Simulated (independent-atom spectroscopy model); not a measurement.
Calculated for a thin film: kinematic factor at the mean atomic weight, Rutherford cross section in the laboratory frame with L'Ecuyer screening, area = atoms × cross section. Energy loss, isotope splitting and nuclear resonances are left out, resolution is ideal, and atoms about as light as the ion give no peak. Conditions: 1 MeV ⁴He ions, scattering angle 170°.

Q: Which composition gives this spectrum?

```tsv
energy (keV)	relative intensity
553	22.5
702	60.2
763	100.0
```

In this model the signal per atom, relative to the largest, is 0.225 for the peak at 553, 0.602 for the peak at 702, 1.00 for the peak at 763.

A. Sc₂Al₂Co
B. Sc₂Al₉Co₃
C. ScAlCo
D. Sc₂AlCo₃

A: C. Assignments: 553 Al, 702 Sc, 763 Co. Intensity over signal per atom gives Al 22.5/0.225 ≈ 100, Sc 60.2/0.602 ≈ 100, Co 100.0/1.00 ≈ 100, in the ratio 1 : 1 : 1.
